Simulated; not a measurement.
ZrGe:
```yaml
crystal:
  lattice:
    - [7.10400, 0.00000, 0.00000]
    - [0.00000, 3.94648, 0.00000]
    - [0.00000, 0.00000, 5.42081]
  atoms:
    - { symbol: Zr, position: [0.17806, 0.25000, 0.13312] }
    - { symbol: Zr, position: [0.32194, 0.75000, 0.63312] }
    - { symbol: Zr, position: [0.82194, 0.75000, 0.86688] }
    - { symbol: Zr, position: [0.67806, 0.25000, 0.36688] }
    - { symbol: Ge, position: [0.04744, 0.25000, 0.65438] }
    - { symbol: Ge, position: [0.45256, 0.75000, 0.15438] }
    - { symbol: Ge, position: [0.95256, 0.75000, 0.34562] }
    - { symbol: Ge, position: [0.54744, 0.25000, 0.84562] }
```

This is the PBE-relaxed structure.

All from plane-wave PAW PBE, unless another level is named. Give the electronic character.

metallic (no gap).

Give the formation energy from the elements (no fitted shifts).

-0.82 eV/atom.

And the density of states at the Fermi level?

0.13 states/eV per atom (mean over ±0.08 eV).

Space group Pnma. A made-up cell: these elements were put on the sites of a structure type; the Crystallography Open Database copy checked does not list it. Whether it is the stable phase at ambient conditions was not checked. The PBE relaxation kept the symmetry of its start; whether a distortion lowers the energy is not shown. The run is not spin-polarised. The volume moved by -28 % from the start of the relaxation. The references are the lowest solids computed at this level, not always the standard phases. Spin–orbit coupling is left out wherever it is not named.

Potentials: the later of the program's two PAW sets.
